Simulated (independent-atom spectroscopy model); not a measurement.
X-ray reflectivity of Pt / Ru / Sc / Zr / MgO

Calculated: specular X-ray reflectivity by Parratt recursion with Névot-Croce roughness and Henke factors; no beam divergence or background; θ is the grazing angle of incidence, not 2θ. Photon energy 6930.3 eV; layers from the top.

```csv
layer,density (g/cm³),thickness (nm),roughness of its top (nm)
Pt,19.15,27.6,0.15
Ru,12.29,2.03,0.63
Sc,2.92,17.6,0.55
Zr,6.5,7.37,0.19
MgO,3.58,substrate,0.84
```

```csv
θ (°),log₁₀ R
0.07,-0.01
0.09,-0.01
0.11,-0.02
0.13,-0.02
0.15,-0.03
0.17,-0.03
0.19,-0.03
0.21,-0.04
0.23,-0.04
0.25,-0.04
0.27,-0.05
0.29,-0.05
0.31,-0.06
0.33,-0.06
0.35,-0.07
0.37,-0.07
0.39,-0.08
0.41,-0.09
0.43,-0.09
0.45,-0.10
0.47,-0.11
0.49,-0.12
0.51,-0.14
0.53,-0.15
0.55,-0.17
0.57,-0.19
0.59,-0.23
0.61,-0.27
0.63,-0.35
0.65,-0.45
0.67,-0.57
0.69,-0.67
0.71,-0.80
0.73,-0.95
0.75,-1.00
0.77,-1.02
0.79,-1.10
0.81,-1.25
0.83,-1.38
0.85,-1.39
0.87,-1.38
0.89,-1.41
0.91,-1.49
0.93,-1.59
0.95,-1.71
0.97,-1.79
0.99,-1.75
1.01,-1.67
1.03,-1.70
1.05,-1.85
1.07,-2.05
1.09,-2.05
1.11,-1.96
1.13,-1.96
1.15,-2.05
1.17,-2.10
1.19,-2.11
1.21,-2.15
1.23,-2.28
1.25,-2.35
```

The reflectivity stays below one half from 0.63° on. Away from its ends the grid shows 2 minima deeper than 0.02 in log₁₀ R, and log₁₀ R is -2.4 at 1.25°.
